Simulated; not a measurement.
Level of theory: DFT PBE, scalar-relativistic, plane waves, PAW, and for the lanthanide a 4f-in-core norm-conserving potential. Cutoff 690 eV, Γ-centred meshes of about 0.25 Å⁻¹ or finer for metals and 0.3 Å⁻¹ for insulators (2π included), Gaussian smearing. No spin polarisation.

A search for SmTa3Cl2 relaxed 22 candidates briefly (structure types from databases with the species swapped and random cells on Wyckoff sites, of up to 6 atoms) and refined the best few, then tested the leader with random kicks and phonons.

Energies over the elements count from the elements' standard structures at the same level (Cl₂ as a molecule), with no fitted energy shifts.

Problem. What is the best cell found for SmTa3Cl2?

Solution. Space group P3m1 (No. 156), trigonal, a = 4.837 Å, c = 6.697 Å. Sm has 6 Cl at 2.79–2.95 Å, 1 Ta at 3.10 Å and 4 Ta at 3.60–3.73 Å; Ta on its first site is surrounded by 1 Cl at 2.44 Å, 6 Ta at 2.86–2.90 Å and 3 Sm at 3.73 Å; Ta on its second site is surrounded by 1 Cl at 2.49 Å and 6 Ta at 2.80–2.90 Å; Ta on its third site is surrounded by 6 Ta at 2.80–2.86 Å, 1 Sm at 3.10 Å and 1 Sm at 3.60 Å; Cl on its first site has 1 Ta at 2.44 Å, 3 Sm at 2.79 Å and 3 Cl at 2.97 Å; 1 more site not described. It came from a cell built on the sites of a database cell of Li3YSb2 (P-3m1), after a further fall when its atoms were moved at random. Its energy over the elements is −0.25 eV/atom, and it has no gap on the mesh. Its phonons show no mode under −5 cm⁻¹ on the q points computed, but dip to 7i cm⁻¹ between them, so its stability is open.

```yaml
crystal:
  lattice:
    - [4.83658, 0.00000, 0.00000]
    - [-2.41829, 4.18860, 0.00000]
    - [0.00000, 0.00000, 6.69663]
  atoms:
    - { symbol: Sm, position: [0.00000, 0.00000, 0.94671] }
    - { symbol: Ta, position: [0.33333, 0.66667, 0.57633] }
    - { symbol: Ta, position: [0.66667, 0.33333, 0.46152] }
    - { symbol: Ta, position: [0.00000, 0.00000, 0.48420] }
    - { symbol: Cl, position: [0.33333, 0.66667, 0.94098] }
    - { symbol: Cl, position: [0.66667, 0.33333, 0.09025] }
```

It is the lowest that this search found, not a proven ground state; larger cells weren't tried, and a mixture of other phases may lie lower. Spin–orbit coupling, which can matter for Ta, is left out. The runs of the search kept here took about 280 CPU minutes on Arm Neoverse V1, a shared host. Some candidate types were left out of the draw beforehand, so a known form may be missing.

The lanthanide is trivalent by construction, without f bands, f moments or other valences. The reference runs of the other elements, and any phases without the lanthanide, used 420 eV, which shifts energies against them by under 10 meV/atom. The lanthanide's reference is the lowest of its hcp, dhcp and fcc cells.
